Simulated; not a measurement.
SiO2, first-principles data

SiO2:
```xyz
12
Lattice="5.0821 0.0000 0.0000 0.0000 5.0821 0.0000 0.0000 0.0000 7.0964" Properties=species:S:1:pos:R:3 pbc="T T T"
Si     3.5873     3.5873     3.5482
Si     4.0358     1.0463     5.3223
Si     1.4948     1.4948     0.0000
Si     1.0463     4.0358     1.7741
O      4.6042     3.8569     2.3096
O      3.7662     2.0631     4.0837
O      0.4779     1.2252     5.8579
O      1.3159     3.0190     0.5355
O      2.0631     3.7662     3.0127
O      1.2252     0.4779     1.2386
O      3.0190     1.3159     6.5609
O      3.8569     4.6042     4.7868
```

Space group P4_12_12 (No. 92); conventional cell a = b = 5.0821 Å, c = 7.0964 Å, α = β = γ = 90.00°.

Method: PBE (plane waves, PAW). Structure relaxed to zero pressure with the same functional. Other levels are named where they apply.

**Cell and energy**

Volume per atom: 15.27 Å³
Density: 2.18 g/cm³
Formation energy from the elements (no fitted shifts): -2.77 eV/atom

**Electronic structure**

- Band gap = 5.52 eV (direct)
- Valence-band maximum = at Γ
- Conduction-band minimum = at Γ
- Electron effective mass = 0.54 mₑ (isotropic)
- Hole effective mass = 1.6, 1.9, 1.9 mₑ (principal values)

**Mechanics**

Bulk modulus (Birch–Murnaghan fit): 157 kbar
Pressure derivative B′: 3.1

Symmetry was held in the PBE relaxation. The references are the lowest solids computed at this level, not always the standard phases (solids in place of the gases).

Potentials: the earlier of the program's two PAW sets.
